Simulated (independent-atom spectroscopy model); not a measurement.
**X-ray reflectivity of Ag / MgO**

Model calculation of the specular X-ray reflectivity by Parratt recursion with Névot-Croce roughness and Henke factors; no beam divergence or background; θ is the grazing angle of incidence, not 2θ. Photon energy 17479.3 eV; layers from the top.

```
layer  density (g/cm³)  thickness (nm)  roughness of its top (nm)
   Ag             9.95            3.35                       0.89
  MgO             3.58       substrate                       0.82
```

```csv
θ (°),log₁₀ R
0.1,-0.02
0.15,-0.44
0.2,-0.86
0.25,-1.22
0.3,-1.58
0.35,-1.96
0.4,-2.38
0.45,-2.84
0.5,-3.37
0.55,-4.03
0.6,-4.93
0.65,-5.74
0.7,-5.36
0.75,-5.27
0.8,-5.37
0.85,-5.58
0.9,-5.88
0.95,-6.25
1,-6.69
1.05,-7.21
1.1,-7.83
1.15,-8.60
```

The reflectivity stays below one half from 0.15° on. Away from its ends the grid shows 1 minimum deeper than 0.02 in log₁₀ R, and log₁₀ R is -8.6 at 1.15°.
